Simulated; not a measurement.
**A decomposition energy, worked out: ScGaS**

All numbers below come from DFT PBE, scalar-relativistic, plane waves, PAW. All cells share a 420 eV cutoff and Γ-centred k meshes spaced at most about 0.3 Å⁻¹ (about 0.25 or finer for metals, 2π included). No spin polarisation.

Energies over the elements count from the elements' standard structures at the same level, with no fitted energy shifts.

Temperature and zero-point effects are left out. The reference form of S is held partly by dispersion forces, which this level lacks.

A trial structure of ScGaS (reached from: LiMnAs type (P4/nmm); relaxed: space group P4/nmm (No. 129), a = 4.786 Å, c = 6.034 Å) has a formation energy of -0.792 eV/atom. At its composition the lowest mixture among the elements and 11 reference phases computed alike (others may be missing) consists of these:

```csv
phase,source,ΔE_f (eV/atom)
ScGa3 (Pm-3m),COD,-0.498
Sc2S3 (Fddd),Materials Project,-1.936
```

**Question.** Write the balanced decomposition and find its energy per atom, per formula unit and per mole of formula units.

**Answer.** Balancing Sc, Ga and S gives 3 ScGaS → ScGa3 + Sc2S3. The left side holds 9 atoms, and the products take 4/9 (ScGa3) and 5/9 (Sc2S3) of them. The mixture therefore lies at 4/9 × (-0.498) + 5/9 × (-1.936) = -1.297 eV/atom. The reaction energy is -1.297 − (-0.792) = -0.505 eV/atom. Times 3 atoms that is -1.515 eV per ScGaS, and times 96.485 it is -146 kJ per mole of ScGaS. Decomposition is downhill, so the trial structure is unstable against this mixture.
